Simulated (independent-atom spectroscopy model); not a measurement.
**PrBi₂BrO₄: X-ray fluorescence**

Material: PrBi₂BrO₄, density 8.155 g/cm³ (from a cell in the Crystallography Open Database). Calculated with the Sherman equation for a thick sample under monochromatic light: primary fluorescence only, ideal detector. Only a fixed set of main lines is modelled (Kα, Kβ; from Sc Lℓ, Lη, Lα, Lβ1-4,6,15, Lγ1-3; from Gd Mα and Mβ, which are rough), and Siegbahn partners within 80 eV are merged at their weighted mean. Lines under 1 keV or 0.3 % are left out.

Input settings:

```yaml
task: "xrf"
elements: ["Pr", "Bi", "Br", "O"]
counts: [1, 2, 1, 4]
density: 8.155   # g/cm^3
photon_energy: 17.479   # keV
incidence_angle: 45   # deg
take_off_angle: 45   # deg
```

Conditions: 17.479 keV photons, incidence 45°, take-off 45° from the surface.

```
energy (keV)  assignment  relative intensity  depth (μm)
       2.422    Bi Mα1,2                 2.7        0.70
       2.525       Bi Mβ                 1.7        0.76
       5.031    Pr Lα1,2                 1.4         1.4
       5.489      Pr Lβ1                 1.0         1.6
       5.593      Pr Lβ3                0.32         1.7
       5.851   Pr Lβ2,15                0.32         1.9
       9.419       Bi Lℓ                 4.8         3.5
      10.731      Bi Lα2                11.2         4.3
      10.839      Bi Lα1               100.0         4.3
      11.712       Bi Lη                 1.9         4.8
      11.908    Br Kα1,2                49.4         4.9
      12.480      Bi Lβ6                 1.8         5.2
      12.691      Bi Lβ4                 6.2         5.3
      12.976   Bi Lβ2,15                26.9         5.4
      13.024      Bi Lβ1                79.0         5.4
      13.211      Bi Lβ3                 6.9         5.5
      13.290    Br Kβ1,3                 8.5         5.5
      13.469      Br Kβ2                0.48         4.2
      15.248      Bi Lγ1                14.0         4.6
      15.582      Bi Lγ2                 1.5         4.8
      15.709      Bi Lγ3                 1.7         4.8
```

The depth is the 1/e sampling depth of each line in this geometry.

**Question.** How do the shares of the listed intensity compare with the atomic fractions?

**Answer.** Bi: 80.9 % of the intensity, 25.0 % of the atoms; Br: 18.1 % of the intensity, 12.5 % of the atoms; Pr: 1.0 % of the intensity, 12.5 % of the atoms. Excitation, fluorescence yield and absorption in the matrix differ from line to line. No peak is listed for O (not excited, outside the range or under the cut).
